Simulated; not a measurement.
Y$_{2}$F$_{2}$N:
```yaml
crystal:
  lattice:
    - [3.46342, 0.00000, 0.00000]
    - [-1.73171, 2.99941, 0.00000]
    - [0.00000, 0.00000, 37.00000]
  atoms:
    - { symbol: F, position: [0.33333, 0.66667, 0.43023] }
    - { symbol: Y, position: [0.66667, 0.33333, 0.46403] }
    - { symbol: N, position: [0.00000, 0.00000, 0.50000] }
    - { symbol: Y, position: [0.33333, 0.66667, 0.53597] }
    - { symbol: F, position: [0.66667, 0.33333, 0.56977] }
```
Free-standing layer in the xy plane with vacuum along z and no interaction between images.

Relaxed with PBE.

### Question
All from PBE (plane waves, PAW), unless another level is named. Give the dynamical stability at Γ.

### Answer
no clearly imaginary mode.

### Question
And the highest zone-centre frequency?

### Answer
449 cm⁻¹.

Space group P-3m1 (M2XT2 MXene (fcc sites)-type). The layer was typed in or built on a layer type; whether it exists free-standing was not checked. The cell was relaxed with PBE under the symmetry of its start. The workflow began spin-polarised and lost its moments. As this level gives no gap, phonon frequencies hold no LO–TO term and depend on the k-mesh and smearing (Fermi–Dirac, 0.1 eV here).

Potentials: the later of the program's two PAW sets.
